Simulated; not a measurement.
**Question.** Monolayer Bi (flat square-type, P4/mmm in the vacuum cell, 1 atoms) is relaxed with PBE in a plane-wave PAW code. What in-plane lattice constant results?

**Answer.** a = 3.131 Å.

Electronic character: metallic. Work function: 4.58 eV. Gap with spin–orbit coupling: none.

The layer was typed in or built on a layer type; whether it exists free-standing was not checked. It is flat by the symmetry kept. Symmetry was held in the PBE relaxation; whether a distortion lowers the energy is not shown. Spin–orbit coupling is left out wherever it is not named.

Potentials: the later of the program's two PAW sets.
